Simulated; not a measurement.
MgGeN2:
```xyz
16
Lattice="5.4521 0.0000 0.0000 0.0000 6.5570 0.0000 0.0000 0.0000 5.1291" Properties=species:S:1:pos:R:3 pbc="T T T"
Mg     3.1853     5.7483     5.1290
Mg     2.2669     0.8087     2.5645
Mg     4.9929     2.4698     2.5645
Mg     0.4592     4.0872     5.1290
Ge     0.4038     0.8253     0.0375
Ge     5.0484     5.7316     2.6020
Ge     2.3223     4.1038     2.6020
Ge     3.1298     2.4532     0.0375
N      3.2700     5.6160     2.0776
N      2.1821     0.9409     4.6421
N      4.9082     2.3376     4.6421
N      0.5439     4.2194     2.0776
N      3.0552     2.5768     1.8856
N      2.3969     3.9802     4.4501
N      5.1230     5.8553     4.4501
N      0.3291     0.7017     1.8856
```

Relaxed with LDA. Special points in fractions of this cell's reciprocal vectors: Γ (0.000, 0.000, 0.000); X (0.500, 0.000, 0.000); S (0.500, 0.500, 0.000); Y (0.000, 0.500, 0.000); Z (0.000, 0.000, 0.500); U (0.500, 0.000, 0.500); R (0.500, 0.500, 0.500); T (0.000, 0.500, 0.500).

List the band energies nearest the valence-band maximum at these points for plane-wave PAW LDA.

In eV from the valence-band maximum; about four levels below and three above (degenerate sets whole), none deeper than 8.9 eV; points with the same levels are listed once.

```json
[
 {"k": "Γ", "below": "-0.53 -0.24 -0.09 0.00", "above": "3.00 5.18 5.19"},
 {"k": "X", "below": "-0.31 -0.31 -0.28 -0.28", "above": "4.76 4.76 5.06 5.06"},
 {"k": "S", "below": "-0.52 -0.52 -0.47 -0.47", "above": "5.60 5.60 5.77 5.77"},
 {"k": "Y", "below": "-0.61 -0.61 -0.30 -0.30", "above": "4.75 4.75 5.27 5.27"},
 {"k": "Z", "below": "-0.40 -0.40 -0.36 -0.36", "above": "4.82 4.82 4.92 4.92"},
 {"k": "U", "below": "-0.52 -0.52 -0.52 -0.52", "above": "4.73 4.73 4.73 4.73"},
 {"k": "R", "below": "-0.46 -0.46 -0.45 -0.45", "above": "5.31 5.31 5.70 5.70"},
 {"k": "T", "below": "-0.68 -0.68 -0.18 -0.18", "above": "5.50 5.50 5.73 5.73"}
]
```

Space group Pna2_1. The cell was relaxed with LDA under the symmetry of its start; of distortions, only those at the zone centre were tested. Spin–orbit coupling is left out wherever it is not named.

Potentials: the later of the program's two PAW sets.
